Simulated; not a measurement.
FeBiO$_{3}$:
```
CELL_PARAMETERS angstrom
      2.77191     1.60036     4.54887
     -2.77191     1.60036     4.54887
      0.00000    -3.20073     4.54887
ATOMIC_POSITIONS crystal
  Bi 0.99766 0.99766 0.99766
  Bi 0.49766 0.49766 0.49766
  Fe 0.22440 0.22440 0.22440
  Fe 0.72440 0.72440 0.72440
  O  0.39068 0.53522 0.93716
  O  0.93716 0.39068 0.53522
  O  0.53522 0.93716 0.39068
  O  0.43715 0.03522 0.89067
  O  0.03522 0.89067 0.43715
  O  0.89067 0.43715 0.03522
```
The run is spin-polarised; directions of the spins, atom by atom: 0 0 ↓ ↑ 0 0 0 0 0 0.

Relaxed with PBEsol. Independent-particle spectrum: no excitons, no local fields, no scissors shift; 0.1 eV broadening; ε₁ of the summed bands alone.

Q: Tabulate the dielectric function from PBEsol (plane waves, PAW).

A: 

| E (eV) | ε₁ xx | ε₂ xx | ε₁ zz | ε₂ zz |
|---|---|---|---|---|
| 0.0 | 13.92 | 0.00 | 11.80 | 0.00 |
| 0.3 | 14.25 | 0.00 | 12.05 | 0.00 |
| 0.6 | 15.51 | 0.00 | 13.01 | 0.00 |
| 0.9 | 19.70 | 0.71 | 16.55 | 0.50 |
| 1.2 | 24.81 | 14.71 | 18.39 | 10.66 |
| 1.5 | 1.27 | 17.91 | 5.15 | 11.76 |
| 1.8 | 4.76 | 2.54 | 3.90 | 3.19 |
| 2.1 | 10.93 | 6.44 | 9.39 | 3.10 |
| 2.4 | 10.16 | 8.77 | 11.49 | 7.06 |
| 2.7 | 7.34 | 8.09 | 5.17 | 6.56 |
| 3.0 | 5.66 | 9.16 | 6.72 | 5.83 |
| 3.3 | 4.20 | 7.92 | 5.54 | 6.18 |
| 3.6 | 4.20 | 6.83 | 6.20 | 5.99 |
| 3.9 | 5.20 | 6.03 | 5.77 | 6.33 |
| 4.2 | 5.84 | 7.12 | 5.04 | 6.71 |
| 4.5 | 3.65 | 8.32 | 4.39 | 6.87 |
| 4.8 | 3.29 | 7.53 | 3.89 | 6.53 |
| 5.1 | 3.79 | 7.61 | 4.49 | 6.68 |
| 5.4 | 2.93 | 7.98 | 3.60 | 7.57 |
| 5.7 | 1.92 | 8.14 | 2.18 | 6.56 |
| 6.0 | 1.37 | 9.02 | 3.28 | 6.44 |
| 6.3 | -1.02 | 8.16 | 2.83 | 7.80 |
| 6.6 | -1.98 | 6.46 | 0.20 | 8.62 |
| 6.9 | -1.63 | 5.10 | -0.98 | 6.41 |
| 7.2 | -1.15 | 4.66 | -0.69 | 5.92 |
| 7.5 | -1.29 | 4.54 | -1.11 | 5.42 |
| 7.8 | -1.41 | 3.74 | -1.19 | 4.54 |
| 8.1 | -1.26 | 3.26 | -1.11 | 4.39 |
| 8.4 | -0.98 | 3.00 | -1.58 | 3.59 |
| 8.7 | -1.20 | 2.60 | -1.50 | 2.91 |
| 9.0 | -0.74 | 2.21 | -0.94 | 2.37 |
| 9.3 | -0.80 | 2.08 | -0.83 | 2.05 |
| 9.6 | -0.55 | 1.54 | -0.52 | 1.77 |
| 9.9 | -0.07 | 1.38 | -0.10 | 1.52 |
| 10.2 | 0.21 | 1.42 | 0.25 | 1.55 |
| 10.5 | 0.29 | 1.45 | 0.48 | 1.64 |
| 10.8 | 0.47 | 1.26 | 0.58 | 1.72 |
| 11.1 | 0.69 | 1.23 | 0.57 | 1.67 |
| 11.4 | 1.01 | 1.21 | 0.80 | 1.65 |
| 11.7 | 1.11 | 1.33 | 0.80 | 1.66 |
| 12.0 | 1.45 | 1.46 | 1.00 | 1.68 |

Q: From ε at 2.8 eV (xx: 7.32 + 9.11i), find n, k, the normal reflectivity and the absorption coefficient.

A: n = 3.08, k = 1.478, R = 35 %, α = 2kE/ħc = 420000 cm⁻¹.

With all bands, ε∞ without local fields is 14.2 (xx = yy), 12.1 (zz). DFPT, with local fields, gives 14.5 (xx = yy), 11.9 (zz).

Space group R3c. The cell was relaxed with PBEsol under the symmetry of its start, as lowered by the spin order. The final state is antiferromagnetic, chosen from 2 collinear starts compared on coarse meshes (ties went to the first, and starts can fall back to one state), not a proven ground state. Textbook magnetic order: antiferromagnetic. No Hubbard U is applied. Spin–orbit coupling is left out wherever it is not named.

Potentials: the later of the program's two PAW sets.
